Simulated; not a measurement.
# From formation energies to a reaction energy: MgCd3Se2

All numbers below come from DFT PBE, scalar-relativistic, plane waves, PAW. All cells share a 420 eV cutoff and Γ-centred k meshes spaced at most about 0.3 Å⁻¹ (about 0.25 or finer for metals, 2π included). No spin polarisation.

The zero of energy is the elements' standard structures at the same level; no fitted shifts are applied.

Temperature and zero-point effects are left out. The reference form of Se is held partly by dispersion forces, which this level lacks.

A trial structure of MgCd3Se2 (reached from: Al3Ni2Pt type (P4/mmm); relaxed: space group P4/mmm (No. 123), a = 3.946 Å, c = 10.041 Å) has a formation energy of -0.258 eV/atom. At its composition the lowest mixture among the elements and 15 reference phases computed alike (others may be missing) consists of these:

```tsv
phase	source	ΔE_f (eV/atom)
Cd (solid)	element	-0.006
CdSe (F-43m)	Materials Project	-0.633
MgSe (P6_3mc)	Materials Project	-1.261
```

The lowest database cell of Cd (-0.006) lies slightly below the reference, hence the non-zero entry.

Q: Write the balanced decomposition and find its energy per atom, per formula unit and per mole of formula units.

A: Balancing Mg, Cd and Se gives MgCd3Se2 → 2 Cd + CdSe + MgSe. The left side holds 6 atoms, and the products take 2/6 (Cd), 2/6 (CdSe) and 2/6 (MgSe) of them. The mixture therefore lies at 2/6 × (-0.006) + 2/6 × (-0.633) + 2/6 × (-1.261) = -0.633 eV/atom. The reaction energy is -0.633 − (-0.258) = -0.375 eV/atom. Times 6 atoms that is -2.250 eV per MgCd3Se2, and times 96.485 it is -217 kJ per mole of MgCd3Se2. Decomposition is downhill, so the trial structure is unstable against this mixture.
